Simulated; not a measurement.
Problem. Monolayer GeI (capped honeycomb (chair)-type, P-3m1 in the vacuum cell, 4 atoms) is relaxed with DFT-PBE with PAW potentials. What in-plane lattice and thickness result?

Solution. a = 4.303 Å; 5.81 Å between the outermost nuclei.

Electronic character: zero-gap semimetal without spin–orbit coupling, as the valence and conduction bands touch at Γ. Work function at that level: 5.04 eV. Spin–orbit coupling splits the touching bands and opens a gap of about 0.32 eV on the mesh and path. Highest zone-centre frequency: 251 cm⁻¹. Dynamical stability at Γ: no clearly imaginary mode.

The layer was typed in or built on a layer type; whether it exists free-standing was not checked. The PBE relaxation kept the symmetry of its start. As this level gives no gap, phonon frequencies hold no LO–TO term and depend on the k-mesh and smearing (Fermi–Dirac, 0.1 eV here). Scalar-relativistic: spin–orbit coupling is off unless named, which matters more the heavier the elements.

Potentials: the later of the program's two PAW sets.
